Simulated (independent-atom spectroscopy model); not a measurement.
Model calculation of the refractive index n = 1 − δ + i β from Henke atomic scattering factors, independent atoms; the tables cover 30 eV to 30 keV.

The intended calculation: AlZnCrS₄, density 3.547 g/cm³, photon energy 9251.7 eV.

**Question.** This was typed. What does the program do?

```yaml
formula: AlZnCrS4
density: 3.547   # g/cm3
photon_energy: 9.2517   # eV
```

**Answer.** It refuses the input: photon energy outside the tables. The energy was typed in keV where eV is read. The sound input gives δ = 8.184e-06 and β = 2.745e-07.
